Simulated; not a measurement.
With PBE (plane waves, PAW), Ti2SiB2 in the hexagonal phase (P-6m2; Ti on 2h, Si on 1a, B on 1b, B on 1f) relaxes to a = 3.009 Å, c = 7.251 Å. Its formation energy from the elements is -0.87 eV/atom, with no fitted shifts.

Electronic character: metallic (no gap).

The bulk modulus is 181 GPa.

The start of the workflow was typed in or built on a structure type; neither database checked (COD, Materials Project) lists it. Its standing as an ambient phase is unchecked. The cell was relaxed with PBE under the symmetry of its start; its stability against distortions is not shown here. The run is not spin-polarised. The references are the lowest solids computed at this level, not always the standard phases.

Potentials: the earlier of the program's two PAW sets.
